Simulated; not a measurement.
Ac3Fe (antiAuCu3 structure)

Level of theory: DFT, PBEsol, scalar-relativistic, collinear spin; plane waves to 600 eV with PAW datasets, 6×6×6 k-mesh, Gaussian smearing of 0.05 eV. The datasets are the program's generated set soft_2.

```yaml
crystal:
  lattice:
    - [5.11662, 0.00000, 0.00000]
    - [0.00000, 5.11662, 0.00000]
    - [0.00000, 0.00000, 5.11662]
  atoms:
    - { symbol: Ac, position: [0.00000, 0.50000, 0.50000] }
    - { symbol: Ac, position: [0.50000, 0.50000, 0.00000] }
    - { symbol: Ac, position: [0.50000, 0.00000, 0.50000] }
    - { symbol: Fe, position: [0.00000, 0.00000, 0.00000] }
```

The cell came from substitution into a structure type; no database entry of this phase was matched, which doesn't show that none exists.

Magnetic state: ferromagnetic, site spin moments Fe 3.13 μB.

The cell above was scaled in volume, its shape and atoms being fixed by the lattice's symmetry. Energies are counted from the cell above.

```json
{"V (Å³/atom)": "32.15", "ΔE (meV/atom)": "6.3", "P (GPa)": "1.57", "largest moment (μB)": "3.09"}
{"V (Å³/atom)": "32.82", "ΔE (meV/atom)": "1.5", "P (GPa)": "0.74", "largest moment (μB)": "3.11"}
{"V (Å³/atom)": "33.49", "ΔE (meV/atom)": "0.0", "P (GPa)": "-0.02", "largest moment (μB)": "3.13"}
{"V (Å³/atom)": "34.16", "ΔE (meV/atom)": "1.5", "P (GPa)": "-0.70", "largest moment (μB)": "3.16"}
{"V (Å³/atom)": "34.83", "ΔE (meV/atom)": "5.7", "P (GPa)": "-1.32", "largest moment (μB)": "3.18"}
```

Question: What do the points give for the equilibrium volume, the bulk modulus and its pressure derivative (third-order Birch–Murnaghan)?

Answer: V0 = 33.48 Å³/atom, B0 = 36 GPa, B0′ = 4.1.

B0·V0 = 36.0 GPa × 33.48 Å³ = 7.51 eV/atom sets the scale: near the minimum ΔE ≈ ½ B0 V0 x², with x = V/V0 − 1, and a pressure of 0.4 GPa squeezes the volume by about 1 %. At the ends of the curve: x = −4.0 % predicts 5.9 meV/atom and the run gives 6.3; x = +4.0 % predicts 6.1 meV/atom and the run gives 5.7. The lopsidedness is anharmonic: atoms resist being pushed together more than being pulled apart.

These numbers lack spin–orbit coupling. The run wasn't fully tested for a lower electronic state. Site moments are of spin, integrated over atomic spheres. No antiparallel order was tried. The run is a metal.

Timing: 5 of the runs behind this (inputs of 4 atoms) needed 26 to 55 s of wall time each (median 26 s), on 4 threads (processor not recorded). The program was a development build.
